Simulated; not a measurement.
Relaxed candidate structures of Bi:

A. C2/m (No. 12), mS4; a = 7.084 Å, b = 6.190 Å, c = 3.315 Å, α = γ = 90.00°, β = 117.02°; close to Imma at 0.1 Å; Bi 4i (0.250, 0.000, 0.358)

B. P6₃/mmc (No. 194), hP2, hcp (Mg type); a = b = 3.4747 Å, c = 5.7518 Å, α = β = 90.00°, γ = 120.00°; Bi 2d (0.667, 0.333, 0.250)

C. Fm-3m (No. 225), cF4, fcc (Cu type); a = b = c = 4.943 Å, α = β = γ = 90.00°; Bi 4a (0.000, 0.000, 0.000)

Task: Order them by energy per atom (lowest first) at the level PBEsol (plane waves to 420 eV, PAW, scalar-relativistic).

Result: A (reference, the lowest of the structures calculated here), B (+0.07 eV/atom), C (+0.12 eV/atom)

Each run could gain symmetry but not lose that of its start, so entries can be saddle points. Known forms of Bi include space group No. 166. That form is not among the structures calculated here. A comes from a database; B and C are hypothetical cells made by putting Bi on the sites of another element's structure. Static energies at zero pressure. Each cell has its own k-point mesh; energy differences are given only to the digits this allows. No spin polarisation in the result.
